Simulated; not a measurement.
## Property card for MgO

MgO:
```
CELL_PARAMETERS angstrom
      1.48032     0.85466    19.74683
     -1.48032     0.85466    19.74683
      0.00000    -1.70933    19.74683
ATOMIC_POSITIONS crystal
  Mg 0.37564 0.37564 0.37564
  Mg 0.62436 0.62436 0.62436
  Mg 0.79230 0.79230 0.79230
  Mg 0.20770 0.20770 0.20770
  Mg 0.91539 0.91539 0.91539
  Mg 0.08461 0.08461 0.08461
  Mg 0.50000 0.50000 0.50000
  Mg 0.00000 0.00000 0.00000
  O  0.14615 0.14615 0.14615
  O  0.85385 0.85385 0.85385
  O  0.43846 0.43846 0.43846
  O  0.56154 0.56154 0.56154
  O  0.31288 0.31288 0.31288
  O  0.68712 0.68712 0.68712
  O  0.26918 0.26918 0.26918
  O  0.73082 0.73082 0.73082
```

Space group R-3m (No. 166); conventional cell a = 2.961 Å, b = 2.961 Å, c = 59.240 Å, α = 90.00°, β = 90.00°, γ = 120.00°.

Method: DFT-r²SCAN with PAW potentials. Geometry: relaxed at this level of theory. Other levels are named where they apply.

### Cell and energy

```yaml
volume_per_atom: 9.37 Å³
density: 3.57 g/cm³
Formation energy from the elements (no fitted shifts): -2.89 eV/atom
```

### Electronic structure

```yaml
band_gap: 4.99 eV (smallest direct gap 5.00 eV)
valence_band_maximum: on the Γ–S0 line, 11 % of the way from Γ (k = -0.042, 0.000, 0.031)
conduction_band_minimum: at Γ
electron_effective_mass: 0.36, 0.36, 0.71 mₑ (principal values)
Weight of the conduction-edge state by species (Voronoi cells): Mg 53 %, O 47 %
Weight of the valence-edge state by species (Voronoi cells): O 94 %, Mg 6 %
HSE06 gap on the r²SCAN cell: 5.84 eV
```

### Mechanics

```yaml
Bulk modulus (Birch–Murnaghan fit): 164 GPa
Pressure derivative B′: 4.1
```

### Charges

```yaml
bader_charges: Mg +1.74, O -1.74 e
```

The first step of the workflow began from a Materials Project structure, measured or hypothetical; the Crystallography Open Database copy checked does not list it. It is not the phase usual at ambient conditions (space group No. 225). The r²SCAN relaxation kept the symmetry of its start; whether a distortion lowers the energy is not shown. The references are the lowest solids computed at this level, not always the standard phases (solids in place of the gases).

Potentials: the later of the program's two PAW sets.
